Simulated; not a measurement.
CoPtRh:
```xyz
3
Lattice="2.7040 0.0000 0.0000 -1.3520 2.3417 0.0000 0.0000 0.0000 6.5626" Properties=species:S:1:pos:R:3 pbc="T T T"
Co     0.0000     0.0000     6.5221
Pt     0.0000     1.5612     2.1123
Rh     1.3520     0.7806     4.4908
```
The run is spin-polarised; directions of the spins, atom by atom: ↑ ↑ ↑ (Pt's moment is small, about 0.26 μB).

Relaxed with PBE. Special points in fractions of this cell's reciprocal vectors: Γ (0.000, 0.000, 0.000); M (0.500, 0.000, 0.000); K (0.333, 0.333, 0.000); A (0.000, 0.000, 0.500); L (0.500, 0.000, 0.500); H (0.333, 0.333, 0.500).

### Question
List the band energies nearest the Fermi level at these points for the unnamed program at the PBE level (PAW).

### Answer
In eV from the Fermi level; about four levels below and three above (degenerate sets whole), none deeper than 8.9 eV; … stands for higher levels left out; points with the same levels are listed once.

| k | below | above |
|---|---|---|
| Γ ↑ | -1.05 -1.05 -0.42 -0.42 | 10.56 … |
| M ↑ | -2.47 -2.46 -1.37 -0.27 -0.20 | 0.31 0.72 1.81 |
| K ↑ | -1.50 -1.20 -0.92 -0.52 | 4.07 5.01 5.41 |
| A ↑ | -1.31 -1.31 -0.11 -0.11 | 0.15 6.56 … |
| L ↑ | -1.35 -0.83 -0.46 -0.06 | 0.30 0.71 2.39 |
| H ↑ | -1.64 -1.01 -0.36 -0.14 | 4.56 4.89 5.85 |
| Γ ↓ | -0.46 -0.46 -0.05 -0.05 | 0.55 0.55 10.79 |
| M ↓ | -2.33 -1.75 -1.43 -1.17 | 0.47 0.74 0.94 |
| K ↓ | -1.91 -1.52 -0.36 -0.05 | 0.07 0.49 0.52 |
| A ↓ | -0.92 -0.92 -0.14 -0.14 | 0.20 0.90 0.90 |
| L ↓ | -1.50 -0.68 -0.64 -0.04 | 0.35 0.50 0.79 |
| H ↓ | -2.29 -1.63 -0.49 -0.24 | 0.57 0.69 0.84 |

Space group P3m1. The start of the workflow was typed in or built on a structure type; neither database checked (COD, Materials Project) lists it. Its standing as an ambient phase is unchecked. The PBE relaxation kept the symmetry of its start; its stability against distortions is not shown here. The final state is ferromagnetic, chosen from 3 collinear starts compared on coarse meshes (ties went to the first, and starts can fall back to one state), not a proven ground state. Spin–orbit coupling is left out wherever it is not named.

Potentials: the later of the program's two PAW sets.
